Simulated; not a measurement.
Input:

Input:
```yaml
crystal:
  lattice:
    - [4.5408476556, 0.0, 0.0]
    - [0.0, 4.5408476556, 0.0]
    - [0.0, 0.0, 30.0]
  periodic: [true, true, false]
  atoms:
    - { symbol: B, position: [0.0, 0.0, 0.5] }
    - { symbol: B, position: [0.5, 0.5, 0.5] }
    - { symbol: P, position: [0.1666350951, 0.6666350951, 0.5330517306] }
    - { symbol: P, position: [0.8333649049, 0.3333649049, 0.5330517306] }
    - { symbol: P, position: [0.6666350951, 0.8333649049, 0.4669482694] }
    - { symbol: P, position: [0.3333649049, 0.1666350951, 0.4669482694] }
kpoints:
  mp_grid: { grid: [14, 14, 1] }
hamiltonian:
  xc: r2scan
  dispersion: d4
  pseudopotentials: { kind: paw }
scf:
  occupations: { method: gaussian, width: 0.05 }
checkpoint: { read: metal.run }
output: { write_density: true, elf: true, volumetric_format: npy }
```

Output (shortened):

```
Pseudopotential: B, paw, valence charge 3
Pseudopotential: P, paw, valence charge 5
Functional definition: r2SCAN
Crystal: 6 atoms, lattice volume = 618.579 Å³
Basis set: ecut = 500 eV, 15785 PW (Γ), exchange–correlation on 144×144×900 points (64 copies of the dense FFT grid, shifted against one another)
Bands: 25, of which v1, the nominal top of the filled ones, is band 13 counted from 1 (12 counted from 0)
Symmetry: 8 space group operations
Space group: P-421m (ITA 113), of the structure as read, at distance tolerance 8.5e-5 Å
k-points: 36 of 196
Stability of the state it starts from, as read at its close in the unpolarized treatment …
iter 1 solved again at ethr=3.03e-7 eV; its pass at ethr=3.10e-3 eV (dr2=7.88e-5 eV) is discarded
SCF iter   1: F=—  HF=-3349.212252 eV  |F-HF|=—  |Δ(HF+E_count)|=         —  Δρ=8.18e-7  dr2=2.76e-9  dr2_τ=3.37e-10  ethr=3.03e-7  ⟨swp⟩=6.1  Hψ=12163  notcnv=0  defer=1
preconditioner: auto → LDOS
SCF iter   2: F=-3349.212253 eV  HF=-3349.212253 eV  |F-HF|=1.11e-9  |Δ(HF+E_count)|=   5.67e-7  Δρ=8.69e-7  dr2=3.71e-9  dr2_τ=4.07e-10  ethr=1.06e-11  ⟨swp⟩=16.1  Hψ=6587  notcnv=0
SCF 1 converged in 2 iterations: F = -3349.212253 eV  dr2 = 3.71e-9
SCF converged after 2 iterations
Stability not checked: this state was not tested for a lower state beside it, because too few of the mixer's solves of this state at the end of the SCF gave a …
Free energy (F): -3349.212253 eV
Harris-Foulkes:  -3349.212253 eV  (|F-HF|=1.11e-9)
Internal energy: -3349.208734 eV  (E = F + TS)
E sigma→0 (E₀):  -3349.210494 eV
Entropy (-TS):   -0.003519 eV (-0.586 meV/atom)
Fermi energy:    -5.258521 eV
--- Per-component energies (eV) ---
  E_band       = -299.645373
  E_kinetic    = 377.118296
  E_local      = -19097.003256  (includes V_loc(G=0)·N_el)
  E_nonlocal   = 156.200018
  E_hartree    = 9312.964495
  E_xc         = -294.569304
  E_vxc        = -341.582740  (∫ρ·V_xc dr)
  E_paw        = -2463.251248  (= ΣΔE_a)
  E_vpaw       = -36.996384  (= ΣTr[D̂ρ^β])
  E_aug_tail   = -0.000001  (compensation charges beyond the density's cutoff)
  E_vtau       = 16.689813  (kinetic-family band-sum trace: ∫τ·v_τ [+ j·A + Jᵃ·Aᵃ] dr)
  E_ewald      = 8660.146202
  E_disp       = -0.413683  (pairwise vdW)
  E_core_change = -0.400253  (= ΣΔE_core)
  E_smearing   = -0.003519  (= −TS)
  E_closure    = 0.000000  (closes the sum)
  Σ components = -3349.212253   (vs F -3349.212253, Δ=0.00e0)
  [band-id]    e_kinetic+e_local+e_nonlocal+2·e_hartree+e_vxc+e_vpaw+e_augmentation_tail+e_vtau = -299.645265   (vs E_band -299.645373, Δ=1.08e-4)
--- Band table (eV; the first three rows and the last of 36) ---
  k-point 0: bands = ["-20.5922", "-17.3763", "-14.6565", "-14.6565", "-13.6760", "-11.3248", "-10.3780", "-9.1695", "-9.1695", "-8.7843", "-7.5210", "-6.3312", "-6.1975", "-6.1975", "-2.5835", "-1.9421", "-1.9421", "-0.8921", "-0.2509", "-0.0803", "0.5010", …
  k-point 1: bands = ["-20.5615", "-17.3983", "-14.9015", "-14.6522", "-13.4074", "-11.4068", "-10.3120", "-9.2675", "-9.2457", "-8.7023", "-7.4456", "-6.3470", "-6.2069", "-6.1659", "-2.4635", "-1.9733", "-1.9429", "-0.8136", "-0.1801", "-0.0470", "0.5478", …
  k-point 2: bands = ["-20.4696", "-17.4816", "-15.2853", "-14.6449", "-12.9466", "-11.6224", "-10.1212", "-9.4347", "-9.3677", "-8.6726", "-7.2526", "-6.4997", "-6.1262", "-6.0419", "-2.1542", "-2.0506", "-1.8942", "-0.6099", "-0.0228", "0.0593", "0.4571", …
  k-point 35: bands = ["-18.1519", "-18.1519", "-17.1699", "-17.1699", "-11.6555", "-11.6555", "-10.6554", "-10.6554", "-7.2028", "-7.2028", "-6.3978", "-6.3978", "-5.1689", "-5.1689", "-0.8292", "-0.8292", "-0.4199", "-0.4199", "-0.3955", "-0.3955", …
  the weakly bound empty levels are not read free of the cell's end (no_gap_told)
```

Cost: very roughly 3 core-minutes on shared cores.

Space group P-42_1m (buckled pentagonal (penta-graphene)-type). The layer was typed in or built on a layer type; whether it exists free-standing was not checked. The r²SCAN+D4 relaxation kept the symmetry of its start; its stability against distortions is not shown here.

Potentials: the later of the program's two PAW sets.

The program is a plane-wave DFT code.
